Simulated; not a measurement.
An input:

Input:
```yaml
crystal:
  lattice:
    - [5.1216778392, 0.0, 0.0]
    - [-2.5608389196, 4.4355031188, 0.0]
    - [0.0, 0.0, 5.08425]
  atoms:
    - { symbol: Al, position: [0.0, 0.0, 0.26033] }
    - { symbol: Al, position: [0.0, 0.0, 0.73967] }
    - { symbol: Al, position: [0.3333333333, 0.6666666667, 0.5] }
    - { symbol: Al, position: [0.6666666667, 0.3333333333, 0.5] }
    - { symbol: Al, position: [0.0, 0.5, 0.0] }
    - { symbol: Al, position: [0.5, 0.0, 0.0] }
    - { symbol: Al, position: [0.5, 0.5, 0.0] }
kpoints:
  mp_grid: { grid: [8, 8, 7] }
basis: { xc_grid: 2 }
hamiltonian:
  xc: pbe
  pseudopotentials: { kind: paw }
scf:
  occupations: { method: gaussian, width: 0.1 }
relax:
  f_tol: 0.02
  max_steps: 150
  cell: {}
output: { eigenvalues: true }
```

Task: How many symmetry operations and irreducible k-points will the run report?

Result: 24 operations, 40 of 448 k-points.

Task: With a cutoff of 420 eV, how many plane waves at Γ?

Result: 2207.

It took very roughly 21 core-seconds on shared server cores.

Space group P6/mmm. The start of the workflow was typed in or built on a structure type; neither database checked (COD, Materials Project) lists it. It is not the phase usual at ambient conditions (space group No. 225). The PBE relaxation kept the symmetry of its start; whether a distortion lowers the energy is not shown.

Potentials: the later of the program's two PAW sets.

The program is a plane-wave DFT code.
